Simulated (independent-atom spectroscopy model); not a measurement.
Model calculation of the refractive index n = 1 − δ + i β from Henke atomic scattering factors, independent atoms; the tables cover 30 eV to 30 keV.

The intended calculation: HfV₂H₄, density 8.338 g/cm³, photon energy 9251.7 eV.

Question: The run returned δ = 1.605e-02 and β = 1.088e-03. What was wrong with the input?

Answer: The density was typed in kg/m³, 1000 times too large, and δ and β scale with it. The sound input gives δ = 1.605e-05 and β = 1.088e-06. The typed input was:

```yaml
formula: HfV2H4
density: 8338   # g/cm3
photon_energy: 9251.7   # eV
```
